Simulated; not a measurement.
# ThPa3

Level of theory: DFT, PBEsol, scalar-relativistic, collinear spin; plane waves to 420 eV with PAW datasets, 8×8×8 k-mesh, Gaussian smearing of 0.05 eV; PAW files: the program's generated set soft_2.

```yaml
crystal:
  lattice:
    - [4.66590, 0.00000, 0.00000]
    - [0.00000, 4.66590, 0.00000]
    - [0.00000, 0.00000, 4.66590]
  atoms:
    - { symbol: Pa, position: [0.00000, 0.50000, 0.50000] }
    - { symbol: Pa, position: [0.50000, 0.00000, 0.50000] }
    - { symbol: Pa, position: [0.50000, 0.50000, 0.00000] }
    - { symbol: Th, position: [0.00000, 0.00000, 0.00000] }
```

The chain of runs began from a structure of the Materials Project database, expanded in volume; all values here are this work's own. Such entries can be computed or ordered models and not known phases.

Magnetic state: non-magnetic, site spin moments none.

Cell and atoms are those of this level's equilibrium.

The cell has space group Pm-3m (read at 0.01 Å). In it the stress is -0.03, -0.03, -0.03, 0.00, 0.00, 0.00 GPa and the largest force component 0.000 eV/Å. Each change below starts from this cell, without further relaxation. Stress is in GPa, positive in compression, in the order xx, yy, zz, yz, xz, xy; energies are counted from the cell above and are free energies with the smearing's entropy, which match forces and stress in a metal.

Problem. What happens when atom 1 (Pa) is moved by 0.05 Å along x?

Solution. The energy changes by 8.0 meV per cell, and the force on it along the shift is -0.321 eV/Å (−F/u = 6.41 eV/Å²). Stress: -0.01, -0.02, -0.02, 0.00, 0.00, 0.00.
| atom | Fx (eV/Å) | Fy | Fz |
| --- | --- | --- | --- |
| Pa1 | -0.321 | 0.000 | 0.000 |
| Pa2 | 0.190 | 0.000 | 0.000 |
| Pa3 | 0.190 | 0.000 | 0.000 |
| Th4 | -0.060 | 0.000 | 0.000 |
In a harmonic crystal the energy would rise by −½F·u = ½ × 6.41 × 0.05² eV = 8.0 meV, which matches.

Scalar-relativistic only: spin–orbit splittings of the heavy atoms' levels are missing. The starting moments died out; a magnetic state reached from other starts isn't excluded.

Time and hardware: of two timed runs behind this (inputs of 4 atoms), the shorter took 37 s of wall time and the longer 50 s, on 4 threads (processor not recorded). Of these: PBEsol single point, 37 s. The program was a development build.
